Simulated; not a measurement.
SiO$_{2}$: computed property card

SiO₂:
```xyz
9
Lattice="5.1054 0.0000 0.0000 -2.5527 4.4214 0.0000 0.0000 0.0000 5.5850" Properties=species:S:1:pos:R:3 pbc="T T T"
Si    -1.2763     2.2107     3.7234
Si     2.5527     0.0000     0.0000
Si     1.2763     2.2107     1.8617
O      2.5527     2.5819     2.7925
O     -0.9597     3.5017     4.6542
O      1.5930     0.9197     0.9308
O      0.0000     1.8395     2.7925
O      3.5124     0.9197     4.6542
O      0.9597     3.5017     0.9308
```

Space group P6_222 (No. 180); conventional cell a = b = 5.1054 Å, c = 5.5850 Å, α = β = 90.00°, γ = 120.00°.

Method: DFT-PBE with PAW potentials. Structure relaxed to zero pressure with the same functional. Other levels are named where they apply.

### Cell and energy

```yaml
volume_per_atom: 14.01 Å³
density: 2.37 g/cm³
Formation energy from the elements (no fitted shifts): -2.76 eV/atom
```

### Electronic structure

```yaml
band_gap: 5.54 eV (indirect)
valence_band_maximum: on the Γ–A line, 83 % of the way from Γ
conduction_band_minimum: at Γ
smallest_direct_gap_on_the_standard_path: 5.73 eV
electron_effective_mass: 0.52 mₑ (isotropic)
hole_effective_mass: 2.3, 3.3, 3.3 mₑ (principal values)
```

### Mechanics

```yaml
Bulk modulus (Birch–Murnaghan fit): 132 GPa
Pressure derivative B′: 2.3
```

This is a known high-temperature phase of the composition, computed here at zero pressure and temperature. The PBE relaxation kept the symmetry of its start; whether a distortion lowers the energy is not shown. The references are the lowest solids computed at this level, not always the standard phases (solids in place of the gases).

Potentials: the later of the program's two PAW sets.
